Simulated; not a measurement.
Crystals of one space group, with the same sites and like axis ratios (I4/mcm), relaxed and computed with PBE (plane waves, PAW).

```tsv
crystal	a (Å)	V (Å³/atom)	spin order and moments (μB)	ΔH_f (eV/atom)	B₀ by P(V) fit (GPa)
VGe2	6.193	15.97	moments vanished	-0.11	119
CrGe2	6.054	14.86	moments vanished	0.01	139
NiGe2	5.888	14.87	moments vanished	-0.10	111
Ge2Pd	6.117	17.31	not spin-polarised	-0.18	101
TaGe2	6.356	18.31	not spin-polarised	0.00	123
Ge2W	6.212	16.96	not spin-polarised	0.12	157
Ge2Pt	6.130	17.51	not spin-polarised	-0.18	115
```

Constructed cells (a structure type filled with these elements, in neither database checked): VGe2, I4/mcm (Ge on 8h, V on 4a); CrGe2, I4/mcm (Ge on 8h, Cr on 4a); NiGe2, I4/mcm (Ge on 8h, Ni on 4a); Ge2Pd, I4/mcm (Ge on 8h, Pd on 4a); TaGe2, I4/mcm (Ge on 8h, Ta on 4a); Ge2W, I4/mcm (Ge on 8h, W on 4a); Ge2Pt, I4/mcm (Ge on 8h, Pt on 4a). Began spin-polarised and lost the moments: VGe2, I4/mcm (Ge on 8h, V on 4a); CrGe2, I4/mcm (Ge on 8h, Cr on 4a); NiGe2, I4/mcm (Ge on 8h, Ni on 4a). All cells were relaxed under the symmetry of their starts (and spin orders); stability against distortions was not tested throughout. Rows with no word on spin ran without spin polarisation. Scalar-relativistic: spin–orbit coupling is off unless named, which matters more the heavier the elements.

Potentials: the later of the program's two PAW sets.

Formation energies count from the lowest solids of the elements computed at the same level, not from gases.
